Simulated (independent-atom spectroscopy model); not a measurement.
# X-ray reflectivity of ZrN / SiC

Calculated: specular X-ray reflectivity by Parratt recursion with Névot-Croce roughness and Henke factors; no beam divergence or background; θ is the grazing angle of incidence, not 2θ. Photon energy 10000 eV; layers from the top.

```tsv
layer	density (g/cm³)	thickness (nm)	roughness of its top (nm)
ZrN	6.65	6.61	0.33
SiC	3.21	substrate	0.11
```

```
θ (°)  log₁₀ R
  0.1    -0.01
 0.15    -0.02
  0.2    -0.04
 0.25    -0.34
  0.3    -0.60
 0.35    -0.88
  0.4    -1.20
 0.45    -1.56
  0.5    -2.00
 0.55    -2.52
  0.6    -3.02
 0.65    -3.02
  0.7    -2.83
 0.75    -2.74
  0.8    -2.74
 0.85    -2.81
  0.9    -2.95
 0.95    -3.17
    1    -3.47
 1.05    -3.89
  1.1    -4.35
 1.15    -4.31
  1.2    -4.02
 1.25    -3.84
  1.3    -3.76
 1.35    -3.77
  1.4    -3.85
 1.45    -4.00
  1.5    -4.24
 1.55    -4.60
  1.6    -5.16
 1.65    -5.58
  1.7    -5.09
 1.75    -4.75
  1.8    -4.58
 1.85    -4.51
  1.9    -4.53
 1.95    -4.63
    2    -4.80
 2.05    -5.08
```

The reflectivity stays below one half from 0.25° on. Away from its ends the grid shows 3 minima deeper than 0.02 in log₁₀ R, and log₁₀ R is -5.1 at 2.05°.
